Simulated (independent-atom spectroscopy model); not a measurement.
## GaAgTeSe: ion backscattering

Material: GaAgTeSe, density 5.572 g/cm³ (from a DFT-relaxed cell). Calculated for a thin film: kinematic factor at the mean atomic weight, Rutherford cross section in the laboratory frame with L'Ecuyer screening, area = atoms × cross section. Energy loss, isotope splitting and nuclear resonances are left out, resolution is ideal, and atoms about as light as the ion give no peak.

Input settings:

```yaml
task: "rbs"
elements: ["Ga", "Ag", "Te", "Se"]
counts: [1, 1, 1, 1]
density: 5.572   # g/cm^3
ion: "He"
ion_energy: 2.0   # MeV
scattering_angle: 120   # deg
```

Conditions: 2 MeV ⁴He ions, scattering angle 120°.

```tsv
energy (keV)	assignment	relative intensity	kinematic factor	cross section (b/sr)
1683	Ga	35.6	0.8416	2.19
1718	Se	42.9	0.8588	2.64
1789	Ag	81.8	0.8946	5.04
1820	Te	100.0	0.9102	6.16
```
